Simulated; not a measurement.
Ti (space group P6/mmm)

```xyz
3
Lattice="4.5679 0.0000 0.0000 -2.2839 3.9559 0.0000 0.0000 0.0000 2.8247" Properties=species:S:1:pos:R:3 pbc="T T T"
Ti     0.0000     0.0000     0.0000
Ti     0.0000     2.6373     1.4124
Ti     2.2839     1.3186     1.4124
```

This relaxed cell (volume V₀) is scaled evenly in all directions, its shape held. Symmetry pins the atoms to their sites.

Computed with r2SCAN (plane waves to 500 eV, PAW, scalar-relativistic). k mesh 12×12×16 (Γ-centred), Fermi-Dirac smearing 0.05 eV. E stands for the smeared free energy. Compression counts positive. With the shape held, the modulus is that of even scaling; a crystal free to change shape is softer. This is the ω phase of Ti, which forms under pressure; at ambient conditions Ti is hexagonal close-packed (α), and at high temperature body-centred cubic (β). The starting structure comes from the Materials Project. Ti is run without spin polarisation. Ti was relaxed with its symmetry unable to fall. The zero of ΔE is the relaxed starting cell. The last digit holds for this mesh only.

```
V (Å³/atom)  ΔE (meV/atom)
-----------  -------------
15.993            withheld
16.198                15.6
16.402                 8.6
16.606                 3.8
16.810                 0.9
17.014                 0.0
17.218                 0.9
17.423                 3.5
17.627                 7.7
17.831                13.5
18.035                20.7
```

Question: Fit a third-order Birch-Murnaghan form (E₀, V₀, B₀, B₀′ free) to the given rows and predict ΔE at V = 15.993.

Answer: Least squares on the 10 given rows: ΔE = E₀ + (9V₀B₀/16)·y²·[2 + (B₀′ − 4)y], y = (V₀/V)^(2/3) − 1, with V₀ = 17.015 Å³/atom, B₀ = 118.4 GPa (160.2 GPa = 1 eV/Å³; the term in eV is multiplied by 1000), B₀′ = 3.52, E₀ = 0.00 meV/atom; root-mean-square residual 0.02 meV/atom. At 15.993 the fit gives 24.9 meV/atom; the calculation gives 24.8 meV/atom, so the extrapolation is off by 0.1 (+0.4 %). For the pressure the fit gives 8.2 GPa against the computed 8.2 GPa.

(Under strain, the slope of the energy per volume gives the stress and its curvature an elastic modulus.)
